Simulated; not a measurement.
The relaxed structure here is a generated cell of GaSb: the first start was made by placing the elements on the sites of a structure type, and the end was not matched to a known phase here, so it may be hypothetical. Known forms of GaSb include space group No. 216.

One stationary structure of GaSb. Space group Pm-3m (No. 221), CsCl type. All values below come from PBE (plane waves to 420 eV, PAW, scalar-relativistic).

```xyz
2
Lattice="3.6116 0.0000 0.0000 0.0000 3.6116 0.0000 0.0000 0.0000 3.6116" Properties=species:S:1:pos:R:3 pbc="T T T"
Ga     0.0000     0.0000     0.0000
Sb     1.8058     1.8058     1.8058
```

```json
{
  "volume_per_atom": "23.55 Å³",
  "band_gap": "zero (metallic)",
  "Density of states at the Fermi level": "about 0.88 states/eV/atom (0.05 eV Fermi–Dirac broadening, 13×13×13 k-mesh)",
  "shortest_distances": "Ga–Sb 3.13 Å",
  "k-mesh": "13×13×13"
}
```

No spin polarisation in the result.

The run could not lose the symmetry of its start, so the end can be a saddle point.

All atoms sit on sites fixed by symmetry, so only the cell could relax.
